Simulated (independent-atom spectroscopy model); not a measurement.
X-ray reflectivity of Si / SiO₂

Model calculation of the specular X-ray reflectivity by Parratt recursion with Névot-Croce roughness and Henke factors; no beam divergence or background; θ is the grazing angle of incidence, not 2θ. Photon energy 6930.3 eV; layers from the top.

```csv
layer,density (g/cm³),thickness (nm),roughness of its top (nm)
Si,2,21.1,0.5
SiO₂,2.2,substrate,0.9
```

(θ (°), log₁₀ R): (0.100, -0.01), (0.150, -0.02), (0.200, -0.04), (0.250, -0.28), (0.300, -1.19), (0.350, -1.52), (0.400, -1.97), (0.450, -2.26), (0.500, -2.36), (0.550, -2.52), (0.600, -2.79), (0.650, -3.01), (0.700, -3.09), (0.750, -3.16), (0.800, -3.32), (0.850, -3.52), (0.900, -3.64), (0.950, -3.68), (1.000, -3.76), (1.050, -3.91), (1.100, -4.07), (1.150, -4.14), (1.200, -4.18), (1.250, -4.26), (1.300, -4.40), (1.350, -4.52), (1.400, -4.58), (1.450, -4.62), (1.500, -4.71), (1.550, -4.83), (1.600, -4.93), (1.650, -4.98), (1.700, -5.04), (1.750, -5.13), (1.800, -5.23), (1.850, -5.31), (1.900, -5.37), (1.950, -5.43), (2.000, -5.52), (2.050, -5.61), (2.100, -5.69), (2.150, -5.75), (2.200, -5.82), (2.250, -5.90), (2.300, -5.99), (2.350, -6.06), (2.400, -6.13), (2.450, -6.20), (2.500, -6.28), (2.550, -6.36)

The reflectivity stays below one half from 0.3° on. Away from its ends the grid shows no minima deeper than 0.02 in log₁₀ R, and log₁₀ R is -6.4 at 2.55°.
